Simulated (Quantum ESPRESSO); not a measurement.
Field gradients of InHO2 from the PAW reconstruction of the field gradient on a scalar-relativistic PBE ground state (a modified build of Quantum ESPRESSO, JTH datasets). The input of pw.x:

```
&CONTROL
  calculation = 'scf'
  prefix = 'x'
  pseudo_dir = './pseudo'
  outdir = './out'
  tprnfor = .true.
/
&SYSTEM
  ibrav = 0
  nat = 8
  ntyp = 3
  ecutwfc = 60
  ecutrho = 240
  occupations = 'fixed'
  nbnd = 30
/
&ELECTRONS
  conv_thr = 1e-11
/
ATOMIC_SPECIES
In 114.818 In.GGA_PBE-JTH.UPF
H 1.008 H.GGA_PBE-JTH.UPF
O 15.999 O.GGA_PBE-JTH.UPF
CELL_PARAMETERS angstrom
    4.523930000000     0.000000000000     0.000000000000
    0.000000000000     5.280580000000     0.000000000000
    0.000000000000     0.000000000000     3.288510000000
ATOMIC_POSITIONS crystal
In     0.500000000000     0.500000000000     0.500000000000
In    -0.000000000000     0.000000000000    -0.000000000000
H      0.500000000000     0.000000000000     0.500000000000
H     -0.000000000000     0.500000000000    -0.000000000000
O      0.279660000000     0.869370000000     0.500000000000
O      0.720340000000     0.130630000000     0.500000000000
O      0.779660000000     0.630630000000    -0.000000000000
O      0.220340000000     0.369370000000    -0.000000000000
K_POINTS automatic
5 4 7 0 0 0
```
Geometry: a computed entry of the Materials Project; it was not checked against measured cells. It is InHO2 in Pnnm; whether this form has been observed was not checked. Stability against distortions was not tested.

Vzz is the sum of three terms, each taken along its main axis: the smooth valence density, the ions (nucleus and frozen core) with the augmentation charges of all other spheres, and the all-electron minus smooth density in the atom's own sphere. The split hangs on the datasets.  Cores are frozen. Against all-electron runs on small test molecules, this scheme's |Vzz| missed by −17 % on In, −3 to +1 % on H, −2 to +6 % on O. Spin–orbit coupling is left out, a limit on In.

```csv
site,smooth valence density,ions and other spheres,own sphere,Vzz (a.u.)
"In (atoms 1, 2)",-0.073,0.072,___,___
"H (atoms 3, 4)",-1.618,1.648,___,___
"O (atoms 5, 6, 7, 8)",-0.073,0.114,___,___
```

Question: Some entries are withheld; supply them.

Answer: 
- In (atoms 1, 2), own sphere: -0.347
- In (atoms 1, 2), Vzz (a.u.): -0.347
- H (atoms 3, 4), own sphere: -0.006
- H (atoms 3, 4), Vzz (a.u.): 0.024
- O (atoms 5, 6, 7, 8), own sphere: 0.119
- O (atoms 5, 6, 7, 8), Vzz (a.u.): 0.159
